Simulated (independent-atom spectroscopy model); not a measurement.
**X-ray reflectivity of Zr / TiN / HfN / In / SrTiO₃**

Calculated: specular X-ray reflectivity by Parratt recursion with Névot-Croce roughness and Henke factors; no beam divergence or background; θ is the grazing angle of incidence, not 2θ. Photon energy 8047.8 eV; layers from the top.

```tsv
layer	density (g/cm³)	thickness (nm)	roughness of its top (nm)
Zr	6.38	40.7	0.83
TiN	4.82	44.3	0.1
HfN	12.26	2.59	0.82
In	6.62	13.1	0.34
SrTiO₃	5.12	substrate	0.19
```

```tsv
θ (°)	log₁₀ R
0.06	-0.01
0.07	-0.01
0.08	-0.01
0.09	-0.01
0.1	-0.02
0.11	-0.02
0.12	-0.02
0.13	-0.02
0.14	-0.02
0.15	-0.03
0.16	-0.03
0.17	-0.03
0.18	-0.03
0.19	-0.03
0.2	-0.04
0.21	-0.04
0.22	-0.04
0.23	-0.05
0.24	-0.05
0.25	-0.06
0.26	-0.06
0.27	-0.07
0.28	-0.07
0.29	-0.08
0.3	-0.09
0.31	-0.11
0.32	-0.13
0.33	-0.17
0.34	-0.26
0.35	-0.43
0.36	-0.67
0.37	-0.66
0.38	-0.88
0.39	-0.82
0.4	-1.13
0.41	-1.38
0.42	-1.04
0.43	-1.15
0.44	-1.50
0.45	-1.32
0.46	-1.28
0.47	-1.78
0.48	-2.00
0.49	-1.37
0.5	-1.37
0.51	-1.95
0.52	-1.98
0.53	-1.49
0.54	-1.59
0.55	-2.53
0.56	-2.23
0.57	-1.63
0.58	-1.68
0.59	-2.31
0.6	-2.53
0.61	-1.86
0.62	-1.80
0.63	-2.22
0.64	-4.84
0.65	-2.28
```

The reflectivity stays below one half from 0.35° on. Away from its ends the grid shows 8 minima deeper than 0.02 in log₁₀ R, and log₁₀ R is -2.3 at 0.65°.
